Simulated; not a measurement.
Input and command of a calculation (plane waves; scalar-relativistic PAW potentials unless the input names others):

```yaml
crystal:
  lattice:
    - [4.4259702319, 0.0, 0.0]
    - [0.0, 4.4259702319, 0.0]
    - [0.0, 0.0, 6.5507212156]
  atoms:
    - { symbol: K, position: [0.5, 0.5, 0.5] }
    - { symbol: Na, position: [0.0, 0.0, 0.0] }
    - { symbol: I, position: [0.5, 0.5, 0.0] }
    - { symbol: Cl, position: [0.0, 0.0, 0.5] }
basis:
  ecutwfc: 420
kpoints:
  mp_grid: { grid: [6, 6, 4] }
hamiltonian:
  xc: pbesol
scf:
  occupations: { method: gaussian, width: 0.05 }
  max_iter: 50
output:
  forces: true
  eigenvalues: true
  stress: true
total_charge: 4
```

```bash
dft run input.yaml --threads 1 --pin off --max-ram 2560MiB --backend cpu --events-out ev --progress --plain --runs-dir out
```

Abridged log:
```
Pseudopotentials: kind: paw
Pseudopotential: K, paw, valence charge 9, recommended cutoff 420 eV (normal)
Pseudopotential: Na, paw, valence charge 9, recommended cutoff 420 eV (normal)
Pseudopotential: I, paw, valence charge 17, recommended cutoff 420 eV (normal)
Pseudopotential: Cl, paw, valence charge 7, recommended cutoff 420 eV (normal)
Functional definition: PBEsol
Crystal: 4 atoms, lattice volume = 128.323 Å³
Basis set: ecut = 420 eV, 2533 PW (Γ), exchange–correlation on 60×60×90 points (8 copies of the dense FFT grid, shifted against one another)
Bands: 23, of which v1, the nominal top of the filled ones, is band 19 counted from 1 (18 counted from 0)
Symmetry: 16 space group operations
Space group: P4/mmm (ITA 123), of the structure as read, at distance tolerance 5.0e-5 Å
k-points: 30 of 144
Initial density: superposition of atomic densities (neutral atoms scaled as one to the charged cell's electrons: chi_scale 0, normalization atom), corrected by the library's trained network
Initial wavefunctions: pseudopotential atomic-orbital guess
Functional: x = pbesol(κ = 0.804, μ = 0.12345679), c = pbesol(β = 0.046)
SCF iter   1: F=—  HF=-11526.031521 eV  |F-HF|=—  |Δ(HF+E_count)|=         —  Δρ=1.96e-1  dr2=9.89e1  ethr=1.77e-3  ⟨swp⟩=8.2  Hψ=3885  notcnv=0
SCF iter   2: F=—  HF=-11511.068677 eV  |F-HF|=—  |Δ(HF+E_count)|=    1.50e1  Δρ=1.41e-1  dr2=4.67e1  ethr=1.77e-3  ⟨swp⟩=7.5  Hψ=2515  notcnv=0
SCF iter   3: F=—  HF=-11497.264099 eV  |F-HF|=—  |Δ(HF+E_count)|=    1.38e1  Δρ=6.98e-2  dr2=2.35e1  ethr=1.77e-3  ⟨swp⟩=5.0  Hψ=2435  notcnv=0  defer=4
SCF iter   4: F=—  HF=-11497.417610 eV  |F-HF|=—  |Δ(HF+E_count)|=   1.54e-1  Δρ=9.34e-2  dr2=4.24e1  ethr=1.77e-3  ⟨swp⟩=4.3  Hψ=1514  notcnv=0  defer=3
SCF iter   5: F=—  HF=-11495.007918 eV  |F-HF|=—  |Δ(HF+E_count)|=    2.41e0  Δρ=3.05e-2  dr2=8.79e-1  ethr=1.77e-3  ⟨swp⟩=3.7  Hψ=1374  notcnv=0
SCF iter   6: F=—  HF=-11494.917815 eV  |F-HF|=—  |Δ(HF+E_count)|=   9.01e-2  Δρ=2.28e-2  dr2=2.63e0  ethr=1.77e-3  ⟨swp⟩=2.0  Hψ=947  notcnv=0  recentre
SCF iter   7: F=—  HF=-11495.195473 eV  |F-HF|=—  |Δ(HF+E_count)|=   2.78e-1  Δρ=6.65e-2  dr2=1.69e1  ethr=1.77e-3  ⟨swp⟩=2.8  Hψ=823  notcnv=0  defer=1
SCF iter   8: F=—  HF=-11495.157524 eV  |F-HF|=—  |Δ(HF+E_count)|=   3.79e-2  Δρ=5.68e-2  dr2=1.73e1  ethr=1.77e-3  ⟨swp⟩=2.0  Hψ=946  notcnv=0  defer=1
   ...
SCF iter  12: F=—  HF=-11494.902189 eV  |F-HF|=—  |Δ(HF+E_count)|=   4.60e-4  Δρ=1.97e-3  dr2=2.21e-2  ethr=8.19e-5  ⟨swp⟩=1.3  Hψ=738  notcnv=0  defer=2
SCF iter  13: F=—  HF=-11494.902025 eV  |F-HF|=—  |Δ(HF+E_count)|=   1.64e-4  Δρ=2.79e-4  dr2=4.29e-4  ethr=5.82e-5  ⟨swp⟩=1.0  Hψ=698  notcnv=0  defer=1
SCF iter  14: F=—  HF=-11494.902036 eV  |F-HF|=—  |Δ(HF+E_count)|=   1.14e-5  Δρ=2.44e-4  dr2=1.65e-4  ethr=1.13e-6  ⟨swp⟩=1.0  Hψ=689  notcnv=0  defer=1
SCF iter  15: F=—  HF=-11494.902036 eV  |F-HF|=—  |Δ(HF+E_count)|=   8.34e-7  Δρ=2.47e-4  dr2=2.33e-4  ethr=4.35e-7  ⟨swp⟩=1.0  Hψ=689  notcnv=0  defer=1
SCF iter  16: F=—  HF=-11494.902031 eV  |F-HF|=—  |Δ(HF+E_count)|=   4.59e-6  Δρ=1.00e-4  dr2=4.15e-5  ethr=4.35e-7  ⟨swp⟩=1.0  Hψ=689  notcnv=0  defer=1
SCF iter  17: F=—  HF=-11494.901969 eV  |F-HF|=—  |Δ(HF+E_count)|=   6.23e-5  Δρ=7.16e-5  dr2=2.65e-5  ethr=1.09e-7  ⟨swp⟩=2.0  Hψ=959  notcnv=0  defer=1
SCF iter  18: F=—  HF=-11494.901968 eV  |F-HF|=—  |Δ(HF+E_count)|=   2.37e-7  Δρ=8.42e-6  dr2=2.56e-7  ethr=6.98e-8  ⟨swp⟩=1.0  Hψ=689  notcnv=0  defer=1
SCF iter  19: F=-11494.901968 eV  HF=-11494.901968 eV  |F-HF|=6.80e-10  |Δ(HF+E_count)|=   7.92e-9  Δρ=1.94e-6  dr2=4.45e-9  ethr=2.63e-10  ⟨swp⟩=5.1  Hψ=2697  notcnv=0
SCF 1 converged in 19 iterations: F = -11494.901968 eV  dr2 = 4.45e-9
SCF converged after 19 iterations
Free energy (F): -11494.901968 eV
Harris-Foulkes:  -11494.901968 eV  (|F-HF|=6.80e-10)
Internal energy: -11494.867443 eV  (E = F + TS)
E sigma→0 (E₀):  -11494.884706 eV
Entropy (-TS):   -0.034525 eV (-8.631 meV/atom)
Fermi energy:    -0.216839 eV
--- Forces (eV/Å), atoms counted from 1 ---
  atom   1  K      0.00000000     0.00000000     0.00000000
  atom   2  Na     0.00000000     0.00000000     0.00000000
  atom   3  I      0.00000000     0.00000000     0.00000000
  atom   4  Cl     0.00000000     0.00000000     0.00000000
--- Stress (GPa, compression-positive) ---
       10.144373       0.000000       0.000000
        0.000000      10.144373       0.000000
        0.000000       0.000000       8.437455
  P = ⅓ Tr σ = 9.5754 GPa (95.754 kbar)
```

Question: What should be changed?

Answer: The fault is a net charge on a solid that should be neutral, 4 electrons a cell too few, offset by a uniform background, so that energy and pressure hang on that convention (total_charge: not typed → 4, the first being the value of the sound run). Setting it back cures it. The run converged all the same, with a total energy on another zero, pressure 9.58 GPa (with the neutralising background of the charged cell), largest force 0.000 eV/Å, no gap on the mesh, so convergence alone doesn't show that an input is right. A reference run from the same start on usual settings converged with pressure 0.31 GPa, largest force 0.000 eV/Å, gap on the mesh 4.07 eV.

The run took 9.9 s on 1 thread of Arm Neoverse V1 (shared host), peak memory 0.4 GiB.